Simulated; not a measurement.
Q: Formation energy from PBEsol minus that from r²SCAN (eV/atom), each on its own relaxed cell (plane waves, PAW; no spin–orbit coupling, no Hubbard U), over 19 phases, mostly oxides of main-group elements (B2O3, SiCO4 and the oxynitride Zn3GaNO3 are counted in): what sign and size do you expect?

A: Mean 0.13 eV/atom, median 0.16 eV/atom, mean absolute 0.14 eV/atom; eight in ten lie between 0.05 and 0.21 eV/atom, and 95 % are above zero.

Some cases that may be named, with their rank among the 19 from the lowest: SnO, zinc blende -0.09 eV/atom (rank 1); SiCO4, I-4 (Si on 2a, C on 2c, O on 8g) 0.06 eV/atom (rank 3); Zn3GaNO3, P3m1 (Pearson symbol hP8) 0.13 eV/atom (rank 8); B2O3, P3_121 (B on 6c, O on 6c, O on 3a) 0.13 eV/atom (rank 9); MgO, rock salt 0.21 eV/atom (rank 17).

The phases are those computed here (of each formula those with measured values and the lowest at some level), not a balanced benchmark, and neither functional is the truth. Pairs that end in unlike spin orders or unlike minima (c/a over 6 % apart, 30 % for weakly bound crystals), magnets with 4f shells, solids of gases and phases set aside for tests are left out.

Typed or built starts, not in the databases checked: SnO, zinc blende; SiCO4, I-4 (Si on 2a, C on 2c, O on 8g); Zn3GaNO3, P3m1 (Pearson symbol hP8). Not the usual ambient phase: SnO, zinc blende. Standing as an ambient phase not checked: B2O3, P3_121 (B on 6c, O on 6c, O on 3a). Unstable at this level: SnO, zinc blende with PBEsol; SnO, zinc blende with r²SCAN. All cells were relaxed under the symmetry of their starts (and spin orders); stability against distortions was not tested throughout. Scalar-relativistic: spin–orbit coupling is off unless named, which matters more the heavier the elements.

Potentials: the earlier of the program's two PAW sets. The files were generated under PBE; for other functionals the program regenerates the frozen cores, and for LDA and PBEsol the local potential too.

The program is a plane-wave DFT code.

Formation energies count from the lowest solids of the elements computed at the same level, not from gases.
